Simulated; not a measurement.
The relaxed structure here is a generated cell of Bi2Se3: the first start was made by placing the elements on the sites of a structure type, and the end was not matched to a known phase here, so it may be hypothetical. Known forms of Bi2Se3 include space group No. 166.

One stationary structure of Bi₂Se₃. The numbers are results of PBEsol (plane waves to 420 eV, PAW, scalar-relativistic), not measurements.

```xyz
10
Lattice="8.0528 0.0000 0.0000 0.0000 8.0528 0.0000 0.0000 0.0000 3.9713" Properties=species:S:1:pos:R:3 pbc="T T T"
Se     0.0000     0.0000     0.0000
Se     4.0264     4.0264     0.0000
Se     1.1172     5.1436     1.9856
Se     5.1436     6.9356     1.9856
Se     2.9092     1.1172     1.9856
Se     6.9356     2.9092     1.9856
Bi     2.5332     6.5596     0.0000
Bi     6.5596     5.5196     0.0000
Bi     1.4932     2.5332     0.0000
Bi     5.5196     1.4932     0.0000
```

Q: Determine the symmetry and give the standard cell with its independent sites.

A: Space group P4/mbm (No. 127); a = 8.0528 Å, b = 8.0528 Å, c = 3.9713 Å, α = 90.00°, β = 90.00°, γ = 90.00°

| atom | site | symmetry | x | y | z |
|---|---|---|---|---|---|
| Se | 2a | 4/m.. | 0.0000 | 0.0000 | 0.0000 |
| Se | 4h | m.2m | 0.3613 | 0.1387 | 0.5000 |
| Bi | 4g | m.2m | 0.1854 | 0.3146 | 0.0000 |

Q: Give the shortest distances between elements (the closest pairs, up to four, under 3.6 Å).

A: Bi–Se 2.82 Å; Se–Se 3.16 Å.

| Property | Value |
|---|---|
| Volume per atom | 25.75 Å³ |
| Band gap | zero (metallic) |
| Density of states at the Fermi level | about 0.21 states/eV/atom (0.05 eV Fermi–Dirac broadening, 6×6×12 k-mesh) |

No spin polarisation in the result.

The run could not lose the symmetry of its start: the end is stationary, and may be a saddle point rather than a minimum.
